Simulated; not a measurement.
Computed with DFT PBE, scalar-relativistic, plane waves, PAW. The final run on the 10-atom cell used 420 eV, a Γ-centred 6×6×8 mesh, 0.10 eV smearing and no spin polarisation.

Formation energies are uncorrected and count from the elements' standard states at the same level.

Task: Suggest a trial structure for a tetragonal metal that holds Tl and 2 more elements, with a formation energy near −0.50 eV/atom and about 31 Å³ per atom, in a cell of 10 atoms. Its symmetry should be P4/mbm (No. 127).

Result: TlAgBr₃, space group P4/mbm (No. 127). Tl is surrounded by 4 Br at 3.50 Å, 4 Br at 3.76 Å and 4 Br at 4.17 Å; Ag has 6 Br at 2.70–2.75 Å; around Br on a site of symmetry m2m lie 2 Ag at 2.70 Å, 2 Tl at 3.50 Å, 8 Br at 3.82–3.85 Å and 2 Tl at 4.17 Å; Br on a site of symmetry 4/m is surrounded by 2 Ag at 2.75 Å and 4 Tl at 3.76 Å.

```
CELL_PARAMETERS angstrom
7.52299 0.00000 0.00000
0.00000 7.52299 0.00000
0.00000 0.00000 5.49050
ATOMIC_POSITIONS crystal
Tl 0.50000 0.00000 0.00000
Tl 0.00000 0.50000 0.00000
Ag 0.00000 0.00000 0.50000
Ag 0.50000 0.50000 0.50000
Br 0.29525 0.20475 0.50000
Br 0.20475 0.70475 0.50000
Br 0.00000 0.00000 0.00000
Br 0.70475 0.79525 0.50000
Br 0.79525 0.29525 0.50000
Br 0.50000 0.50000 0.00000
```

* Volume per atom: 31.07 Å³
* Density: 5.90 g/cm³
* Energy over the elements: −0.50 eV/atom
* Gap on the 6×6×8 mesh of the 10-atom cell: 0 eV (a metal)

It was reached by relaxing an invented guess, and it needn't be the stable form of this composition. The answer needn't be unique; the calculation gave this one.

Spin–orbit coupling, which can matter for Tl, is left out. The reference form of Br is held partly by dispersion forces, which this level lacks. Symmetry constrained the relaxation, so the result can be a saddle point.

Wall-clock times with 10 atoms in the input, where recorded: PBE single point (3 runs), 3.4 to 14 s each; PBE cell relaxation, 38 s. They ran on 4 threads of Arm Neoverse V2. Launch command: `dft run input.yaml --threads 4 --pin off --max-ram 8192MiB --backend cpu --events-out ev --progress --plain --runs-dir out`. This isn't a like-for-like benchmark. The hosts were shared, and the program was a development build.
